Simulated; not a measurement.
Input file for the program:

Input:
```yaml
crystal:
  lattice:
    - [-2.8354484822, 2.8354484822, 2.8354484822]
    - [2.8354484822, -2.8354484822, 2.8354484822]
    - [2.8354484822, 2.8354484822, -2.8354484822]
  atoms:
    - { symbol: Rb, position: [0.0, 0.0, 0.0] }
kpoints:
  mp_grid: { grid: [10, 10, 10] }
  band_path:
    path:
      - [[0.0, 0.0, 0.0], [0.5, -0.5, 0.5], [0.0, 0.0, 0.5], [0.0, 0.0, 0.0], [0.25, 0.25, 0.25], [0.5, -0.5, 0.5]]  # Γ-H-N-Γ-P-H
      - [[0.25, 0.25, 0.25], [0.0, 0.0, 0.5]]  # P-N
    npoints: 18
basis: { xc_grid: 2 }
hamiltonian:
  xc: pbe
  pseudopotentials: { kind: paw }
scf:
  n_extra_bands: 8
  convergence: { dr2_threshold: 0.0000000001 }
  occupations: { method: gaussian, width: 0.1 }
checkpoint: { write: metal.run }
output:
  forces: true
  stress: true
  eigenvalues: true
  cutoff_correction: 700 eV
  dos:
    e_range: [-15.0, 12.0]
    de: 0.05
    nscf_kmesh: { grid: [16, 16, 16] }
    projected: { site_lists: { cell: [Rb] } }
```

Output (shortened):

```
Pseudopotential: Rb, paw, valence charge 9
Functional definition: PBE
Crystal: 1 atoms, lattice volume = 91.185 Å³
Basis set: ecut = 420 eV, 1745 PW (Γ), exchange–correlation on 72×72×72 points (8 copies of the dense FFT grid, shifted against one another)
Bands: 13, of which v1, the nominal top of the filled ones, is band 5 counted from 1 (4 counted from 0)
Symmetry: 48 space group operations
Space group: Im-3m (ITA 229), of the structure as read, at distance tolerance 4.5e-5 Å
k-points: 47 of 1000
SCF iter   1: F=—  HF=-3267.348959 eV  |F-HF|=—  |Δ(HF+E_count)|=         —  Δρ=1.21e-4  dr2=5.44e-6  ethr=1.77e-3  ⟨swp⟩=7.9  Hψ=4583  notcnv=0  defer=1
preconditioner: auto → Kerker (q_TF=auto, 1.855 Å⁻¹)
SCF iter   2: F=—  HF=-3267.349219 eV  |F-HF|=—  |Δ(HF+E_count)|=   2.60e-4  Δρ=7.87e-5  dr2=2.95e-6  ethr=6.04e-8  ⟨swp⟩=3.7  Hψ=1480  notcnv=0  defer=2
SCF iter   3: F=—  HF=-3267.349222 eV  |F-HF|=—  |Δ(HF+E_count)|=   2.80e-6  Δρ=1.81e-5  dr2=2.07e-7  ethr=3.28e-8  ⟨swp⟩=2.0  Hψ=681  notcnv=0  defer=2
SCF iter   4: F=—  HF=-3267.349225 eV  |F-HF|=—  |Δ(HF+E_count)|=   3.89e-6  Δρ=8.52e-6  dr2=4.14e-8  ethr=2.30e-9  ⟨swp⟩=2.6  Hψ=681  notcnv=0  defer=2
SCF iter   5: F=—  HF=-3267.349225 eV  |F-HF|=—  |Δ(HF+E_count)|=   4.58e-8  Δρ=1.48e-6  dr2=3.68e-9  ethr=4.60e-10  ⟨swp⟩=1.6  Hψ=494  notcnv=0  defer=2
SCF iter   6: F=—  HF=-3267.349225 eV  |F-HF|=—  |Δ(HF+E_count)|=   5.08e-9  Δρ=3.73e-7  dr2=1.35e-10  ethr=4.09e-11  ⟨swp⟩=1.6  Hψ=491  notcnv=0  defer=2
SCF iter   7: F=-3267.349225 eV  HF=-3267.349225 eV  |F-HF|=4.55e-13  |Δ(HF+E_count)|=  2.46e-10  Δρ=1.07e-7  dr2=1.09e-11  ethr=1.11e-12  ⟨swp⟩=8.5  Hψ=2836  notcnv=0
SCF 1 converged in 7 iterations: F = -3267.349225 eV  dr2 = 1.09e-11
NSCF: frozen V_eff on 110 k-points
NSCF: frozen V_eff on 145 k-points
SCF converged after 7 iterations
Free energy (F): -3267.349225 eV
Harris-Foulkes:  -3267.349225 eV  (|F-HF|=4.55e-13)
Internal energy: -3267.343015 eV  (E = F + TS)
E sigma→0 (E₀):  -3267.346120 eV
Entropy (-TS):   -0.006210 eV (-6.210 meV/atom)
Estimated correction to a cutoff of 700 eV: -0.000024 eV
Fermi energy:    1.936914 eV
--- Per-component energies (eV) ---
  E_band       = -119.026796
  E_kinetic    = 190.749495
  E_local      = -709.067775  (includes V_loc(G=0)·N_el)
  E_nonlocal   = 173.578592
  E_hartree    = 198.918468
  E_xc         = -129.249869
  E_vxc        = -135.150597  (∫ρ·V_xc dr)
  E_paw        = -2618.019191  (= ΣΔE_a)
  E_vpaw       = -36.973385  (= ΣTr[D̂ρ^β])
  E_aug_tail   = -0.000001  (compensation charges beyond the density's cutoff)
  E_ewald      = -374.252734
  E_smearing   = -0.006210  (= −TS)
  E_closure    = 0.000000  (closes the sum)
  Σ components = -3267.349225   (vs F -3267.349225, Δ=0.00e0)
  [band-id]    e_kinetic+e_local+e_nonlocal+2·e_hartree+e_vxc+e_vpaw+e_augmentation_tail = -119.026735   (vs E_band -119.026796, Δ=6.15e-5)
--- Forces (eV/Å), atoms counted from 1 ---
  atom   1  Rb     0.00000000     0.00000000     0.00000000
  max |Σ_I F_I| component: 0.0 eV/Å
--- Stress (GPa, compression-positive) ---
        0.003002       0.000000       0.000000
        0.000000       0.003002       0.000000
        0.000000       0.000000       0.003002
  P = ⅓ Tr σ = 0.0030 GPa (0.030 kbar)
--- Band table (eV; the first three rows and the last of 47) ---
  k-point 0: bands = ["-26.9685", "-11.0111", "-11.0111", "-11.0111", "-0.0349", "5.6104", "5.6104", "5.6104", "6.5414", "6.5414", "8.6030", "8.6030", "8.6030"]
  k-point 1: bands = ["-26.9681", "-11.0203", "-11.0141", "-11.0111", "0.0828", "5.4178", "5.4479", "5.7184", "6.3236", "6.4965", "8.8077", "8.9271", "9.1990"]
  k-point 2: bands = ["-26.9671", "-11.0444", "-11.0221", "-11.0110", "0.4255", "4.7760", "5.1135", "6.0373", "6.3061", "6.4457", "9.0118", "9.1477", "9.7381"]
  k-point 46: bands = ["-26.9610", "-11.0792", "-11.0792", "-11.0792", "3.1932", "3.1932", "5.1769", "5.1769", "5.1769", "6.7158", "7.9009", "7.9009", "7.9009"]
```

Cost: very roughly 20 core-seconds on shared cores.

Symmetry was held in the PBE relaxation. Spin–orbit coupling is left out wherever it is not named.

Potentials: the later of the program's two PAW sets.

The program is a plane-wave DFT code.
